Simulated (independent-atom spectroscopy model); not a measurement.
Calculated by the mixture rule from the Elam, Ravel and Sieber tables (narrow beam). Densities come from database cells, mostly DFT-relaxed, and some compounds are hypothetical. Photon energy 661.7 keV.

Task: Which material comes closest to a target of 8.3 for narrow-beam half-value layer (mm)?
A. Lu₅Pt₃ (13.804 g/cm³)
B. LiCo₄O₈ (4.793 g/cm³)
C. K₃YbV₂O₈ (3.857 g/cm³)
D. Dy₂FeC₄ (7.897 g/cm³)
E. DyCo₂ (10.021 g/cm³)
F. ErB₄Ir₂Rh₂ (12.36 g/cm³)

Result: E. The values are Lu₅Pt₃ 5.12; ErB₄Ir₂Rh₂ 6.15; DyCo₂ 8.52; Dy₂FeC₄ 10.4; LiCo₄O₈ 19.5; K₃YbV₂O₈ 22.3.
